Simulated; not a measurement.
Al2Ru3: balancing the decomposition

Method: DFT PBE, scalar-relativistic, plane waves, PAW. All cells share a 420 eV cutoff and Γ-centred k meshes spaced at most about 0.3 Å⁻¹ (about 0.25 or finer for metals, 2π included). Spin is collinear in cells that carry moments; the others ran without spin or lost their moments.

Energies over the elements count from the elements' standard structures at the same level, with no fitted energy shifts.

All energies are static (0 K, no zero-point motion). The magnetic state reached may not be the lowest.

A trial structure of Al2Ru3 (reached from: P2Rh3 type (P-4m2); relaxed: space group P-4m2 (No. 115), a = 2.766 Å, c = 9.650 Å) has a formation energy of -0.139 eV/atom. At its composition the lowest mixture among the elements and 6 reference phases computed alike (others may be missing) consists of these:

```json
{"phase": "Ru (solid)", "source": "element", "ΔE_f (eV/atom)": "0.000"}
{"phase": "AlRu (Pm-3m)", "source": "Materials Project", "ΔE_f (eV/atom)": "-0.638"}
```

Question: Write the balanced decomposition and find its energy per atom, per formula unit and per mole of formula units.

Answer: Balancing Al and Ru gives Al2Ru3 → Ru + 2 AlRu. The left side holds 5 atoms, and the products take 1/5 (Ru) and 4/5 (AlRu) of them. The mixture therefore lies at 1/5 × (0.000) + 4/5 × (-0.638) = -0.510 eV/atom. The reaction energy is -0.510 − (-0.139) = -0.371 eV/atom. Times 5 atoms that is -1.855 eV per Al2Ru3, and times 96.485 it is -179 kJ per mole of Al2Ru3. Decomposition is downhill, so the trial structure is unstable against this mixture.
